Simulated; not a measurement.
## Ag, first-principles data

Ag:
```
CELL_PARAMETERS angstrom
      0.00000     3.77133     3.77133
      3.77133     0.00000     3.77133
      3.77133     3.77133     0.00000
ATOMIC_POSITIONS crystal
  Ag 0.75000 0.75000 0.75000
  Ag 0.50000 0.50000 0.50000
  Ag 0.12500 0.62500 0.12500
  Ag 0.12500 0.12500 0.12500
  Ag 0.62500 0.12500 0.12500
  Ag 0.12500 0.12500 0.62500
```

Space group Fd-3m (No. 227); conventional cell a = 7.5427 Å, b = 7.5427 Å, c = 7.5427 Å, α = 90.00°, β = 90.00°, γ = 90.00°.

Method: DFT-PBEsol with PAW potentials. Structure relaxed to zero pressure with the same functional. Other levels are named where they apply.

Cell and energy:

```json
{
  "volume_per_atom": "17.88 Å³",
  "density": "10.02 g/cm³"
}
```

Electronic structure:

```json
{
 "electronic_character": "metallic (no gap)",
 "Density of states at the Fermi level": "0.29 states/eV per atom (mean over ±0.08 eV)",
 "Gap with spin–orbit coupling": "none (metallic)"
}
```

Mechanics:

```json
{
  "Bulk modulus (Birch–Murnaghan fit)": "102 GPa",
  "Pressure derivative B′": "5.6"
}
```

Phonons:

```json
{
  "highest_zone_centre_frequency": "291 cm⁻¹",
  "zone_centre_stability": "unstable, softest mode 55i cm⁻¹"
}
```

The start of the workflow was typed in or built on a structure type; neither database checked (COD, Materials Project) lists it. It is not the phase usual at ambient conditions (space group No. 225). The cell was relaxed with PBEsol under the symmetry of its start. No spin polarisation was allowed. As this level gives no gap, phonon frequencies hold no LO–TO term and depend on the k-mesh and smearing (Fermi–Dirac, 0.1 eV here). Scalar-relativistic: spin–orbit coupling is off unless named, which matters more the heavier the elements.

Potentials: the earlier of the program's two PAW sets. The files were generated under PBE; for other functionals the program regenerates the frozen cores, and for LDA and PBEsol the local potential too.
